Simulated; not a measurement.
NaCl (CsCl type, Pm-3m) under volume change, the unnamed program at the LDA level (PAW), scaled uniformly.

```tsv
V (Å³/atom)	E − E(relaxed) (meV/atom)	P (GPa)	gap on the k-mesh (eV)
17.398	20.1	4.10	4.40
17.971	8.4	2.49	4.26
18.545	1.9	1.13	4.13
19.118	0.0	-0.01	4.01
19.692	1.8	-0.97	3.89
20.265	6.8	-1.78	3.79
20.839	14.4	-2.46	3.70
```

Question: What does a third-order Birch–Murnaghan fit give for V₀, B₀ and B′?

Answer: V₀ = 19.11 Å³/atom, B₀ = 34.9 GPa, B′ = 4.7.

Question: How does the gap respond to pressure near equilibrium?

Answer: dE_g/d ln V ≈ -3.9 eV, so dE_g/dP = −(dE_g/d ln V)/B₀ ≈ 110 meV/GPa (for the gap sampled on this mesh).

This is a known high-pressure phase of the composition, computed here at zero pressure and temperature. The LDA relaxation kept the symmetry of its start. At this level the phase is dynamically unstable (imaginary phonons).

Potentials: the later of the program's two PAW sets.
